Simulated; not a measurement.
SiRu:
```cif
data_Ru4Si4
_chemical_formula_sum 'Si4 Ru4'
_space_group_name_H-M_alt 'P213'
_space_group_IT_number 198
_space_group_name_Hall 'P 2ac 2ab 3'
_cell_length_a 4.70638
_cell_length_b 4.70638
_cell_length_c 4.70638
_cell_angle_alpha 90.000
_cell_angle_beta 90.000
_cell_angle_gamma 90.000
loop_
_atom_site_label
_atom_site_type_symbol
_atom_site_symmetry_multiplicity
_atom_site_Wyckoff_symbol
_atom_site_fract_x
_atom_site_fract_y
_atom_site_fract_z
_atom_site_occupancy
Si1 Si 4 a 0.83759 0.83759 0.83759 1
Ru1 Ru 4 a 0.12946 0.12946 0.12946 1
```

Relaxed with r²SCAN.

**Question.** Decompose the optical modes at the zone centre into irreducible representations, and say which are infrared and Raman allowed.

**Answer.** Point group 23: Γ_opt = 2A + 2E + 5T. Infrared: T. Raman: A, E, T.

**Question.** Assign frequencies (DFPT, plane-wave PAW r²SCAN; without the LO–TO term).

**Answer.** A 166, E 175, T 202, T 263, E 305, T 306, T 318, A 406, T 446 cm⁻¹.

Space group P2_13. The r²SCAN relaxation kept the symmetry of its start; phonons on a q-mesh show no instability. The run is not spin-polarised.

Potentials: the earlier of the program's two PAW sets.
